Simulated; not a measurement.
An input:

Input:
```yaml
crystal:
  lattice:
    - [1.7039269918, 0.0, 0.0]
    - [-0.8519634959, 1.475644061, 0.0]
    - [0.0, 0.0, 26.0]
  periodic: [true, true, false]
  atoms:
    - { symbol: B, position: [0.0, 0.0, 0.5] }
kpoints:
  mp_grid: { grid: [42, 42, 1] }
hamiltonian:
  xc: r2scan
  dispersion: d4
  pseudopotentials: { kind: paw }
scf:
  occupations: { method: gaussian, width: 0.05 }
relax:
  f_tol: 0.002
  max_steps: 80
  cell: { stress_2d_tol: 0.01 }
output:
  eigenvalues: true
```

Question: How many symmetry operations and irreducible k-points will the run report?

Answer: 24 operations, 169 of 1764 k-points.

Question: With a cutoff of 500 eV, how many plane waves at Γ?

Answer: 1649.

It took roughly 70 core-seconds on shared server cores.

Space group P6/mmm (flat triangular-type). The layer was typed in or built on a layer type; whether it exists free-standing was not checked. It is flat by the symmetry kept. Symmetry was held in the r²SCAN+D4 relaxation; whether a distortion lowers the energy is not shown.

Potentials: the later of the program's two PAW sets.

The program is a plane-wave DFT code.
